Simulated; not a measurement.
A starting guess for TaSi2:

```yaml
crystal:
  lattice:
    - [4.72061, 0.00000, 0.00000]
    - [-2.36030, 4.08817, 0.00000]
    - [0.00000, 0.00000, 6.78950]
  atoms:
    - { symbol: Ta, position: [0.50000, 0.00000, 0.00000] }
    - { symbol: Ta, position: [0.50000, 0.50000, 0.33333] }
    - { symbol: Ta, position: [0.00000, 0.50000, 0.66667] }
    - { symbol: Si, position: [0.16559, 0.33118, 0.00000] }
    - { symbol: Si, position: [0.83441, 0.16559, 0.33333] }
    - { symbol: Si, position: [0.66882, 0.83441, 0.66667] }
    - { symbol: Si, position: [0.83441, 0.66882, 0.00000] }
    - { symbol: Si, position: [0.16559, 0.83441, 0.33333] }
    - { symbol: Si, position: [0.33118, 0.16559, 0.66667] }
```

What pressure and largest force component does DFT-r²SCAN with PAW potentials find here?

-2.6 GPa and 0.57 eV/Å.

Cell and atoms are relaxed under the start's symmetry. What changes?

The volume shrinks by 1.1 % and the energy changes by -31 meV/atom; space group P6_222. Structure at the end of this first relaxation, on a coarse k-mesh:
```yaml
crystal:
  lattice:
    - [4.77461, 0.00000, 0.00000]
    - [-2.38730, 4.13493, 0.00000]
    - [0.00000, 0.00000, 6.56640]
  atoms:
    - { symbol: Ta, position: [0.50000, 0.00000, 0.00000] }
    - { symbol: Ta, position: [0.50000, 0.50000, 0.33333] }
    - { symbol: Ta, position: [0.00000, 0.50000, 0.66667] }
    - { symbol: Si, position: [0.15867, 0.31735, 0.00000] }
    - { symbol: Si, position: [0.84133, 0.15867, 0.33333] }
    - { symbol: Si, position: [0.68265, 0.84133, 0.66667] }
    - { symbol: Si, position: [0.84133, 0.68265, 0.00000] }
    - { symbol: Si, position: [0.15867, 0.84133, 0.33333] }
    - { symbol: Si, position: [0.31735, 0.15867, 0.66667] }
```

The cell was relaxed with r²SCAN under the symmetry of its start. No spin polarisation was allowed. Spin–orbit coupling is left out wherever it is not named.

Potentials: the later of the program's two PAW sets.
